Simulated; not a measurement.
AlN:
```
AlN
1.0
    0.00000     2.17110     2.17110
    2.17110     0.00000     2.17110
    2.17110     2.17110     0.00000
Al N
1 1
Direct
  0.00000   0.00000   0.00000
  0.25000   0.25000   0.25000
```

Relaxed with LDA. Special points in fractions of this cell's reciprocal vectors: Γ (0.000, 0.000, 0.000); X (0.500, 0.000, 0.500); U (0.625, 0.250, 0.625); K (0.375, 0.375, 0.750); L (0.500, 0.500, 0.500); W (0.500, 0.250, 0.750).

Task: List the band energies nearest the valence-band maximum at these points for LDA in a plane-wave PAW code.

Result: In eV from the valence-band maximum; about four levels below and three above (degenerate sets whole), none deeper than 8.9 eV; … stands for higher levels left out; points with the same levels are listed once.

| k | below | above |
|---|---|---|
| Γ | 0.00 0.00 0.00 | 4.39 … |
| X | -5.00 -1.80 -1.80 | 3.25 8.53 … |
| U | -4.33 -3.71 -1.39 | 5.11 10.07 … |
| L | -5.97 -0.48 -0.48 | 7.43 9.89 … |
| W | -3.83 -3.53 -2.75 | 6.00 11.34 … |

Space group F-43m (zinc blende). The LDA relaxation kept the symmetry of its start.

Potentials: the earlier of the program's two PAW sets. The files were generated under PBE; for other functionals the program regenerates the frozen cores, and for LDA and PBEsol the local potential too.
